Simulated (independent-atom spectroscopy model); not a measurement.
## In₂HgTe₄: electron backscattering and penetration

Material: In₂HgTe₄, density 6.6 g/cm³ (from a cell in the Crystallography Open Database). Simulated by single-scattering Monte Carlo in a thick homogeneous target (6000 tracks per energy, so values carry statistical noise): Dirac partial-wave elastic cross sections of free atoms and continuous slowing down by the Joy-Luo formula, without straggling or secondary electrons. Tracks are followed down to 3 % of the beam energy or 100 eV, whichever is larger.

Beam tilt 0° from the normal.

```tsv
beam (keV)	backscatter coefficient	mean exit energy / beam energy	depth holding 99 % of tracks (nm)	median deposition depth (nm)	radius holding 90 % of exits (nm)
3	0.40	0.73	90	26	40
20	0.43	0.75	1500	430	790
50	0.44	0.76	6400	1900	3600
```

Run: 1.7 s of CPU time on 1 thread of Intel(R) Xeon(R) Processor @ 2.60GHz (shared host), peak memory 0.87 GiB.
